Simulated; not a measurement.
**From formation energies to a reaction energy: Sn2Ru**

Method: DFT PBE, scalar-relativistic, plane waves, PAW. All cells share a 420 eV cutoff and Γ-centred k meshes spaced at most about 0.3 Å⁻¹ (about 0.25 or finer for metals, 2π included). No spin polarisation.

Formation energies are uncorrected and refer to the elements' standard structures at the same level. The references include grey tin.

All energies are static (0 K, no zero-point motion).

A trial structure of Sn2Ru (reached from: random cell; relaxed: space group P6_3mc (No. 186), a = 4.386 Å, c = 8.343 Å) has a formation energy of 0.134 eV/atom. At its composition the lowest mixture among the elements and 4 reference phases computed alike (others may be missing) consists of these:

```
         phase             source  ΔE_f (eV/atom)
    Ru (solid)            element           0.000
Sn7Ru3 (Im-3m)  Materials Project          -0.181
```

Question: Write the balanced decomposition and find its energy per atom, per formula unit and per mole of formula units.

Answer: Balancing Sn and Ru gives 7 Sn2Ru → Ru + 2 Sn7Ru3. The left side holds 21 atoms, and the products take 1/21 (Ru) and 20/21 (Sn7Ru3) of them. The mixture therefore lies at 1/21 × (0.000) + 20/21 × (-0.181) = -0.172 eV/atom. The reaction energy is -0.172 − (0.134) = -0.306 eV/atom. Times 3 atoms that is -0.918 eV per Sn2Ru, and times 96.485 it is -89 kJ per mole of Sn2Ru. Decomposition is downhill, so the trial structure is unstable against this mixture.
